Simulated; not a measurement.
Computed energy against volume: CaF2 (fluorite)

CaF2 (fluorite), conventional cell a = 5.5110 Å, b = 5.5110 Å, c = 5.5110 Å, α = 90.00°, β = 90.00°, γ = 90.00°. The calculation uses the primitive cell of 3 atoms, to which meshes and values per cell refer.

The volume is varied about the relaxed value V₀ at fixed cell shape. Symmetry pins the atoms to their sites.

Method: PBE (plane waves to 420 eV, PAW, scalar-relativistic). k mesh 8×8×8 (Γ-centred), Fermi-Dirac smearing 0.05 eV. Energies are smeared free energies. Compression counts positive. CaF2 was relaxed with its symmetry unable to fall. The relaxation of CaF2 began in Pca2_1 and ended in this group. ΔE is measured from the relaxed starting cell.

```csv
V/V₀,ΔE (meV/atom),P (GPa)
0.900,40.9,10.3
0.920,25.2,7.8
0.940,13.6,5.5
0.960,5.9,3.5
0.980,1.4,1.6
1.000,0.0,0.0
1.020,1.2,-1.5
1.040,5.0,-2.8
1.060,10.9,-4.0
1.080,18.7,-5.0
1.100,28.3,-6.0
```

Derived quantities:

```
Property                                                  Result
-------------------------------------------------  -------------
Pressure at the smallest volume                         10.3 GPa
Energy cost of the largest compression             40.9 meV/atom
Energy cost of the largest expansion               28.3 meV/atom
Bulk modulus B₀ (third-order Birch-Murnaghan fit)       77.5 GPa
Pressure derivative B₀′ (fit)                                4.4
Equilibrium volume of the fit                      13.95 Å³/atom
Pressure for 5 % compression (fit)                       4.5 GPa
```

(Under strain, the slope of the energy per volume gives the stress and its curvature an elastic modulus.)
